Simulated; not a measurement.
Here is the system:

K₂MnF₆:
```yaml
crystal:
  lattice:
    - [0.00000, 4.05937, 4.05937]
    - [4.05937, 0.00000, 4.05937]
    - [4.05937, 4.05937, 0.00000]
  atoms:
    - { symbol: K, position: [0.25000, 0.25000, 0.25000] }
    - { symbol: K, position: [0.75000, 0.75000, 0.75000] }
    - { symbol: Mn, position: [0.00000, 0.00000, 0.00000] }
    - { symbol: F, position: [0.77734, 0.77734, 0.22266] }
    - { symbol: F, position: [0.22266, 0.22266, 0.77734] }
    - { symbol: F, position: [0.22266, 0.77734, 0.77734] }
    - { symbol: F, position: [0.77734, 0.22266, 0.22266] }
    - { symbol: F, position: [0.77734, 0.22266, 0.77734] }
    - { symbol: F, position: [0.22266, 0.77734, 0.22266] }
```
The run is spin-polarised.

This is the r²SCAN-relaxed structure.

Question: All from r²SCAN in a plane-wave PAW code, unless another level is named. Estimate the Bader charges.

Answer: K +0.91, Mn +2.21, F -0.67 e.

Space group Fm-3m. The workflow started from a Materials Project entry (that database holds measured and hypothetical structures alike); the Crystallography Open Database copy checked does not list it. Its standing as an ambient phase is unchecked. Symmetry was held in the r²SCAN relaxation; whether a distortion lowers the energy is not shown. Spin order of the final state: ferromagnetic, chosen from 3 collinear starts compared on coarse meshes (ties went to the first, and starts can fall back to one state), not a proven ground state. Other orbital occupations within this spin state were not tried. No Hubbard U is applied.

Potentials: the later of the program's two PAW sets.
